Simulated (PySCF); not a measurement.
**What different calculations give for F2Mn (SMILES [F][Mn][F], multiplicity 6)**

```json
[
 {"quantity": "dipole moment", "value": "0.00 D", "level": "PBE/def2-TZVPD, PySCF", "conditions": "[1]"},
 {"quantity": "dipole moment", "value": "0.00 D", "level": "PBE0/def2-TZVPD, PySCF", "conditions": "[2]"},
 {"quantity": "dipole moment", "value": "0.00 D", "level": "ωB97X/def2-TZVPD, PySCF", "conditions": "[1]"},
 {"quantity": "dipole moment", "value": "0.00 D", "level": "ωB97X/def2-TZVPD, PySCF", "conditions": "[2]"},
 {"quantity": "mean static polarisability", "value": "29.7 bohr³", "level": "PBE/def2-TZVPD, PySCF", "conditions": "[1]"},
 {"quantity": "mean static polarisability", "value": "24.8 bohr³", "level": "PBE0/def2-TZVPD, PySCF", "conditions": "[2]"},
 {"quantity": "mean static polarisability", "value": "24.8 bohr³", "level": "ωB97X/def2-TZVPD, PySCF", "conditions": "[2]"},
 {"quantity": "mean static polarisability", "value": "24.8 bohr³", "level": "ωB97X/def2-TZVPD, PySCF", "conditions": "[1]"}
]
```

[1] gas phase, geometry B3LYP-D3(BJ)/def2-TZVP. [2] gas phase, geometry PBE0-D3(BJ)/def2-TZVP.

Levels differ between rows, so values are not all on one footing.
